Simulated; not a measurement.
Given:

RbAlF4:
```
RbAlF4
1.0
    3.71927     0.00000     0.00000
    0.00000     3.71927     0.00000
    0.00000     0.00000     6.40996
Rb Al F
1 1 4
Direct
  0.00000   0.00000   0.00000
  0.50000   0.50000   0.50000
  0.50000   0.50000   0.77817
  0.50000   0.50000   0.22183
  0.50000   0.00000   0.50000
  0.00000   0.50000   0.50000
```

This is the PBE-relaxed structure.

Q: All from PBE (plane waves, PAW), unless another level is named. Predict the smallest direct gap on the standard path.

A: 7.28 eV.

Q: Predict the electron effective mass.

A: 0.50 mₑ (isotropic).

Q: Give the valence-band maximum.

A: at X.

Q: What about the conduction-band minimum?

A: at Γ.

Space group P4/mmm. The workflow started from a Materials Project entry (that database holds measured and hypothetical structures alike); the Crystallography Open Database files this formula in space group No. 123, but the cells were not matched. Its standing as an ambient phase is unchecked. The PBE relaxation kept the symmetry of its start; its stability against distortions is not shown here. Scalar-relativistic: spin–orbit coupling is off unless named, which matters more the heavier the elements.

Potentials: the later of the program's two PAW sets.
